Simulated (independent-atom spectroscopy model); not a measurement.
Ga₃Te₃As: ion backscattering

Material: Ga₃Te₃As, density 5.282 g/cm³ (from a DFT-relaxed cell). Calculated for a thin film: kinematic factor at the mean atomic weight, Rutherford cross section in the laboratory frame with L'Ecuyer screening, area = atoms × cross section. Energy loss, isotope splitting and nuclear resonances are left out, resolution is ideal, and atoms about as light as the ion give no peak.

Conditions: 2.3 MeV ⁴He ions, scattering angle 165°.

```
energy (keV)  assignment  relative intensity  kinematic factor  cross section (b/sr)
        1835          Ga                35.5            0.7977                 0.964
        1864          As                13.4            0.8104                  1.09
        2033          Te               100.0            0.8839                  2.71
```
